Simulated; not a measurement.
The relaxed structure here is a generated cell of TiC: the first start was made by placing the elements on the sites of a structure type, and the end was not matched to a known phase here, so it may be hypothetical. Known forms of TiC include space group No. 225.

One stationary structure of TiC. Space group P6₃/mmc (No. 194), NiAs type. These are PBE (plane waves to 420 eV, PAW, scalar-relativistic) values and carry that method's errors.

```cif
data_C2Ti2
_chemical_formula_sum 'Ti2 C2'
_space_group_name_H-M_alt 'P63/mmc'
_space_group_IT_number 194
_space_group_name_Hall '-P 6c 2c'
_cell_length_a 3.04136
_cell_length_b 3.04136
_cell_length_c 5.38111
_cell_angle_alpha 90.000
_cell_angle_beta 90.000
_cell_angle_gamma 120.000
loop_
_atom_site_label
_atom_site_type_symbol
_atom_site_symmetry_multiplicity
_atom_site_Wyckoff_symbol
_atom_site_fract_x
_atom_site_fract_y
_atom_site_fract_z
_atom_site_occupancy
Ti1 Ti 2 a 0.00000 0.00000 0.00000 1
C1 C 2 c 0.33333 0.66667 0.25000 1
```

```json
{
 "volume_per_atom": "10.78 Å³",
 "band_gap": "no gap (metallic)",
 "Density of states at the Fermi level": "about 0.25 states/eV/atom (0.05 eV Fermi–Dirac broadening, 18×18×9 k-mesh)",
 "shortest_distances": "C–Ti 2.21 Å; Ti–Ti 2.69 Å; C–C 3.04 Å",
 "k-mesh": "18×18×9"
}
```

Band energies at high-symmetry points (eV from the Fermi level; labels of this space group; no spin-orbit coupling), from −5 eV up to 1.0 eV:

| point | energies |
|---|---|
| Γ | -2.15 -2.15 -1.05 |
| M | -3.39 -2.40 -2.32 -1.34 -0.94 0.50 |
| K | -3.95 -3.95 -3.66 -2.41 -2.41 -0.52 |
| A | -2.81 -2.81 -1.10 -1.10 -1.10 -1.10 |
| L | -4.41 -4.41 -1.97 -1.97 -1.35 -1.35 0.68 0.68 |
| H | -3.92 -3.92 -2.43 -2.43 -2.20 -2.20 |

No spin polarisation in the result.

The run could not lose the symmetry of its start, so the end can be a saddle point.

All atoms sit on sites fixed by symmetry, so only the cell could relax.
